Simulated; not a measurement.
**SnGe2 and its competing phases**

All numbers below come from DFT PBE, scalar-relativistic, plane waves, PAW. Settings: cutoff 420 eV, Γ-centred meshes spaced at most about 0.3 Å⁻¹, and about 0.25 Å⁻¹ or finer for metals (2π included), Gaussian smearing. No spin polarisation.

Energies over the elements count from the elements' standard structures at the same level, with no fitted energy shifts. The references include grey tin.

Temperature and zero-point effects are left out.

The competitors are the elements and 4 reference phases of this chemical system (from databases or known types: Sn2Ge, Sn3Ge, SnGe, SnGe2), relaxed at the same level; other known phases may be missing.

The candidate was reached from: random cell.

```cif
data_structure
_symmetry_space_group_name_H-M 'P 1'
_symmetry_Int_Tables_number 1
_cell_length_a 3.8430
_cell_length_b 3.8430
_cell_length_c 4.9259
_cell_angle_alpha 90.000
_cell_angle_beta 90.000
_cell_angle_gamma 90.000
_cell_volume 72.75
loop_
_atom_site_label
_atom_site_type_symbol
_atom_site_fract_x
_atom_site_fract_y
_atom_site_fract_z
_atom_site_occupancy
Sn1 Sn 0.50000 0.50000 0.00000 1
Ge1 Ge 0.00000 0.50000 0.50000 1
Ge2 Ge 0.50000 0.00000 0.50000 1
```

Question: Is it stable, and against what?

Answer: Not stable. Its formation energy is 0.245 eV/atom. The lowest competing mixture at this composition is this:

| phase | space group | source | share of atoms | ΔE_f (eV/atom) |
| --- | --- | --- | --- | --- |
| Sn | - | element | 0.3333 | 0.000 |
| Ge | - | element | 0.6667 | -0.0032 |

The lowest database cell of Ge (-0.0032) lies slightly below the reference, hence the non-zero entry.

The mixture lies at -0.002 eV/atom, and the candidate lies 0.25 eV/atom above it. The candidate matches no cell in the subsets of the Crystallography Open Database and the Materials Project at hand. A phase this far over the hull is unlikely to be made.
